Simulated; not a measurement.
The following input was run with an electronic-structure code.

```yaml
crystal:
  lattice:
    - [4.1133741229, -0.0269946286, -0.0035355061]
    - [-0.0269946286, 4.0569308086, -0.0415941889]
    - [-0.0035355061, -0.0415941889, 4.0789757287]
  atoms:
    - { symbol: Cd, position: [-0.0067725807, 0.0049790609, -0.0025604538] }
    - { symbol: Ag, position: [0.0104317457, 0.5062292355, 0.5064359952] }
    - { symbol: Ag, position: [0.4968625425, -0.0027191298, 0.4827499942] }
    - { symbol: Ag, position: [0.4994782925, 0.4915108334, 0.0133768686] }
basis:
  ecutwfc: 420
kpoints:
  mp_grid: { grid: [10, 10, 10] }
hamiltonian:
  xc: pbe
scf:
  occupations: { method: gaussian, width: 0.1 }
output:
  forces: true
  stress: true
  eigenvalues: true
```

Launched with
```bash
dft run input.yaml --threads 1 --pin off --max-ram 1331MiB --backend cpu --events-out ev --progress --plain --runs-dir out
```

The calculation used an electronic-structure code, DFT PBE, scalar-relativistic, plane waves, PAW.

From the run's log, abridged (iterations and final results):

```
SCF iter   1: F=—  HF=-31026.123026 eV  |F-HF|=—  |Δ(HF+E_count)|=         —  Δρ=1.31e-3  dr2=1.60e-3  ethr=1.77e-3  ⟨swp⟩=5.4  Hψ=76449  notcnv=0  defer=459
SCF iter   2: F=—  HF=-31026.124224 eV  |F-HF|=—  |Δ(HF+E_count)|=   1.20e-3  Δρ=7.54e-4  dr2=6.25e-4  ethr=2.08e-6  ⟨swp⟩=2.2  Hψ=39009  notcnv=0  defer=551
SCF iter   3: F=—  HF=-31026.124171 eV  |F-HF|=—  |Δ(HF+E_count)|=   5.33e-5  Δρ=2.45e-4  dr2=1.21e-4  ethr=8.12e-7  ⟨swp⟩=2.0  Hψ=27636  notcnv=0  defer=551
SCF iter   4: F=—  HF=-31026.124127 eV  |F-HF|=—  |Δ(HF+E_count)|=   4.36e-5  Δρ=1.15e-4  dr2=1.01e-5  ethr=1.57e-7  ⟨swp⟩=2.0  Hψ=30363  notcnv=0  defer=551
SCF iter   5: F=—  HF=-31026.124131 eV  |F-HF|=—  |Δ(HF+E_count)|=   4.03e-6  Δρ=3.29e-5  dr2=5.25e-7  ethr=1.31e-8  ⟨swp⟩=2.4  Hψ=35186  notcnv=0  defer=551
SCF iter   6: F=-31026.124131 eV  HF=-31026.124131 eV  |F-HF|=2.26e-8  |Δ(HF+E_count)|=   3.48e-8  Δρ=9.90e-6  dr2=5.90e-8  ethr=1.30e-10  ⟨swp⟩=8.9  Hψ=106086  notcnv=0
SCF 1 converged in 6 iterations: F = -31026.124131 eV  dr2 = 5.90e-8
SCF converged after 6 iterations
Free energy (F): -31026.124131 eV
Harris-Foulkes:  -31026.124131 eV  (|F-HF|=2.26e-8)
Internal energy: -31026.119852 eV  (E = F + TS)
E sigma→0 (E₀):  -31026.121991 eV
Entropy (-TS):   -0.004279 eV (-1.070 meV/atom)
Fermi energy:    18.086544 eV
--- Per-component energies (eV) ---
  E_band       = -1007.089436
  E_kinetic    = 2090.256918
  E_local      = -9105.148871  (includes V_loc(G=0)·N_el)
  E_nonlocal   = 270.818175
  E_hartree    = 4219.050900
  E_xc         = -734.436560
  E_vxc        = -930.643789  (∫ρ·V_xc dr)
  E_paw        = -15786.797217  (= ΣΔE_a)
  E_vpaw       = -1770.464018  (= ΣTr[D̂ρ^β])
  E_aug_tail   = 0.000960  (compensation charges beyond the density's cutoff)
  E_ewald      = -11979.864158
  E_smearing   = -0.004279  (= −TS)
--- Forces (eV/Å), atoms counted from 1 ---
  atom   1  Cd     0.08264112    -0.12965349    -0.09057036
  atom   2  Ag    -0.29091918    -0.12981729     0.00839578
  atom   3  Ag     0.13634553     0.08464326     0.56398789
  atom   4  Ag     0.07194167     0.17483037    -0.48179098
--- Stress (GPa, compression-positive) ---
        9.340464       0.880879      -0.076971
        0.880879      10.354225       1.218560
       -0.076971       1.218560       9.824411
  P = ⅓ Tr σ = 9.8397 GPa (98.397 kbar)
--- Band table (eV; the first three rows and the last of 504) ---
  k-point 0: bands = ["-84.8248", "-74.2530", "-74.2371", "-74.2314", "-45.8818", "-45.8788", "-45.8775", "-37.7842", "-37.7784", "-37.7751", "-37.7313", "-37.7285", "-37.7241", "-37.6522", "-37.6499", "-37.6460", "8.7676", "8.7717", "8.9230", "8.9273", "8.9368", "9.3631", "11.2636", "12.1093", "12.1350", "12.2093", "12.6275", "12.6820", "13.8555", "13.8926", "13.9273", "14.3184", "14.3667", "14.6864", "14.9570", "14.9782", "15.0249", "18.6477", "18.8050", "18.8875", "23.2617", "23.7952", "23.9934", "27.4404", "27.5280", "27.7775", "27.9478"]
  k-point 1: bands = ["-84.8248", "-74.2526", "-74.2372", "-74.2316", "-45.8818", "-45.8788", "-45.8775", "-37.7826", "-37.7764", "-37.7736", "-37.7319", "-37.7284", "-37.7244", "-37.6539", "-37.6516", "-37.6472", "8.7865", "8.8009", "8.9334", "8.9432", "8.9528", "9.4671", "11.3164", "12.1314", "12.1496", "12.2289", "12.6182", "12.6948", "13.7899", "13.8344", "13.8945", "14.2765", "14.3481", "14.6421", "14.8238", "14.8881", "14.9808", "18.1376", "18.9185", "19.1504", "23.3797", "23.9471", "24.5778", "27.2125", "27.3416", "27.5057", "27.8568"]
  k-point 2: bands = ["-84.8248", "-74.2516", "-74.2378", "-74.2320", "-45.8818", "-45.8788", "-45.8775", "-37.7785", "-37.7708", "-37.7692", "-37.7332", "-37.7288", "-37.7252", "-37.6599", "-37.6552", "-37.6502", "8.8334", "8.8791", "8.9547", "8.9909", "8.9980", "9.7774", "11.4661", "12.1384", "12.2314", "12.2981", "12.5326", "12.7914", "13.6048", "13.6569", "13.8527", "14.1289", "14.3176", "14.5065", "14.5248", "14.5919", "14.9804", "16.8238", "19.6201", "19.8443", "23.4226", "24.0210", "26.2475", "26.5371", "26.5909", "26.7560", "27.2473"]
  k-point 503: bands = ["-84.8248", "-74.2442", "-74.2407", "-74.2365", "-45.8822", "-45.8791", "-45.8778", "-37.7904", "-37.7865", "-37.7835", "-37.7758", "-37.6947", "-37.6877", "-37.6827", "-37.6416", "-37.6324", "8.8159", "8.8238", "8.8322", "9.2571", "9.2783", "10.8744", "12.0768", "12.1255", "12.1979", "12.7913", "12.8829", "12.9338", "13.9104", "13.9649", "14.0005", "14.0410", "14.0735", "14.7127", "14.7490", "14.7988", "16.5542", "16.6303", "16.7170", "17.3873", "19.8279", "20.6953", "20.8312", "21.0440", "32.3694", "32.4969", "32.6116"]
```

The calculation finished and met its thresholds.

Cost: the PBE single point behind this (4 atoms in its input) took 2 min of wall time on one thread (processor not recorded). The program was a development build.
